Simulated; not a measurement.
According to PBEsol (plane waves, PAW), InSb in the trigonal phase (P3_121; In on 3a, Sb on 3b) relaxes to a = 4.587 Å, c = 10.033 Å. Against the elements it lies at 0.011 eV/atom, with no fitted shifts.

Electronic character: no gap, with almost no states at the Fermi level (zero-gap or semimetallic).

The start of the workflow was typed in or built on a structure type; neither database checked (COD, Materials Project) lists it. It is not the phase usual at ambient conditions (space group No. 216). Symmetry was held in the PBEsol relaxation; its stability against distortions is not shown here. A small band overlap can be real or an error of a semilocal functional. The references are the lowest solids computed at this level, not always the standard phases. Scalar-relativistic: spin–orbit coupling is off unless named, which matters more the heavier the elements.

Potentials: the earlier of the program's two PAW sets. The files were generated under PBE; for other functionals the program regenerates the frozen cores, and for LDA and PBEsol the local potential too.
